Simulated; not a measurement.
W₂C in space group P-3m1 (No. 164; C on 1a, W on 2d), DFT-r²SCAN with PAW potentials, all energies at zero smearing, with the estimated change up to a 700 eV cutoff added, with one set of potentials and settings (totals compare only within such a set). Cell of 3 atoms (1 C, 2 W): -21046.086 eV.

```json
[
 {"element": "C", "reference phase": "P6_3/mmc, 4 atoms in the cell", "E (eV/atom)": "-251.6711"},
 {"element": "W", "reference phase": "Im-3m, 1 atoms in the cell", "E (eV/atom)": "-10397.2967"}
]
```

Formation energy per atom, worked out: (-21046.086 − 1×(-251.6711) − 2×(-10397.2967))/3 = 0.060 eV/atom (6 kJ per mol of atoms), at 0 K, without zero-point energy or fitted corrections.

The r²SCAN relaxation kept the symmetry of its start; of distortions, only those at the zone centre were tested. No spin polarisation was allowed. The references are the lowest solids computed at this level, not always the standard phases. Scalar-relativistic: spin–orbit coupling is off unless named, which matters more the heavier the elements.

Potentials: the later of the program's two PAW sets.
